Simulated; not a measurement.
BeSe:
```
CELL_PARAMETERS angstrom
      0.00000     2.56430     2.56430
      2.56430     0.00000     2.56430
      2.56430     2.56430     0.00000
ATOMIC_POSITIONS crystal
  Be 0.00000 0.00000 0.00000
  Se 0.75000 0.75000 0.75000
```

DFT-PBEsol with PAW potentials gives a gap of 2.47 eV without spin–orbit coupling, maximum at Γ, minimum at X.

Problem. What happens when spin–orbit coupling is switched on?

Solution. The gap shrinks by 0.15 eV, to 2.32 eV; maximum at Γ, minimum at X.

Problem. How large is the spin–orbit splitting of the valence top at Γ?

Solution. The fourfold level lies 0.45 eV above the split-off pair.

Problem. Give the electron effective mass with spin–orbit coupling.

Solution. 0.26, 0.26, 0.84 mₑ (principal values).

Problem. Give the hole effective mass with spin–orbit coupling, band 1 of 2 at the edge.

Solution. 0.45 along [100], 0.85 along [110], 1.1 along [111] (mₑ).

Problem. Give the hole effective mass with spin–orbit coupling, band 2 of 2 at the edge.

Solution. 0.27 along [100], 0.21 along [110], 0.20 along [111] (mₑ).

Space group F-43m (zinc blende). The cell was relaxed with PBEsol under the symmetry of its start.

Potentials: the earlier of the program's two PAW sets. The files were generated under PBE; for other functionals the program regenerates the frozen cores, and for LDA and PBEsol the local potential too.
